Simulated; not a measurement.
The relaxed structure here is a generated cell of P: the first start was made by placing the elements on the sites of a structure type, and the end has the A7 structure, which phosphorus takes under pressure; here it is relaxed at zero pressure. Known forms of P include space group No. 64.

One stationary structure of P. Space group R-3m (No. 166), AFLOW prototype A_hR2_166_c (A7, as in As). These are r2SCAN (plane waves to 500 eV, PAW, scalar-relativistic) values and carry that method's errors.

```cif
data_P2
_chemical_formula_sum 'P2'
_space_group_name_H-M_alt 'P 1'
_space_group_IT_number 1
_cell_length_a 3.68144
_cell_length_b 3.68144
_cell_length_c 3.68144
_cell_angle_alpha 56.163
_cell_angle_beta 56.163
_cell_angle_gamma 56.163
loop_
_space_group_symop_operation_xyz
  'x, y, z'
loop_
_atom_site_label
_atom_site_type_symbol
_atom_site_fract_x
_atom_site_fract_y
_atom_site_fract_z
_atom_site_occupancy
P1 P 0.22802 0.22802 0.22802 1
P2 P 0.77198 0.77198 0.77198 1
```

```yaml
volume_per_atom: 16.07 Å³
density: 3.20 g/cm³
band_gap: zero (metallic)
Density of states at the Fermi level: about 0.13 states/eV/atom (0.05 eV Fermi–Dirac broadening, 16×16×16 k-mesh)
shortest_distances: P–P 2.30 Å
k-mesh: 16×16×16
```

No spin polarisation in the result.

The run could not lose the symmetry of its start: the end is stationary, and may be a saddle point rather than a minimum.

It was reached from a disturbed copy of a I4/mmm (No. 139) cell, against which it lies -0.05 eV/atom.
